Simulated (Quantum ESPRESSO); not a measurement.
**Kohn-Sham bands of SnS₂ monolayer**

```
SnS2
1.0
    3.67585     0.00000     0.00000
   -1.83792     3.18338     0.00000
    0.00000     0.00000    16.92199
Sn S
1 2
Cartesian
  1.83792  -1.06113   0.00019
  0.00000   0.00000  -1.46099
 -1.83792   1.06113   1.46099
```

Structure: Materials Project mp-9984, symmetrised, not relaxed again. Computed values, not measurements, from PBEsol: Quantum ESPRESSO (norm-conserving PseudoDojo potentials, cutoff 58 Ry, no spin polarisation, no spin-orbit coupling) on a Γ-centred 12×12×1 mesh, then Wannier90. Density: 12×12×1 mesh, cold smearing 0.01 Ry. The layer is cut from the bulk entry, unrelaxed, and repeats every 16.9 Å along c. Spin-orbit coupling is left out although heavy elements are present.

Energies are relative to the valence-band maximum; weights are on the orthonormalised atomic waves of the pseudopotential files, averaged over the group. 26 electrons a cell are treated as valence.

Question: Into which isolated groups do the bands fall, where do they lie and what are they made of?

Answer: 
```tsv
bands	from (eV)	to (eV)	filling	weight on atomic waves
1–5	-20.76	-20.59	filled	Sn 4d 99 %
6–7	-13.44	-10.87	filled	S 3s 74 %, Sn 5p 16 %, Sn 5s 7 %
8	-6.98	-4.84	filled	Sn 5s 44 %, S 3p 38 %, S 3s 16 %
9–13	-4.34	0.00	filled	S 3p 82 %, Sn 5p 14 %
14	1.55	3.01	empty	S 3p 55 %, Sn 5s 37 %
```

The Kohn-Sham gap over both meshes and the path is 1.55 eV.
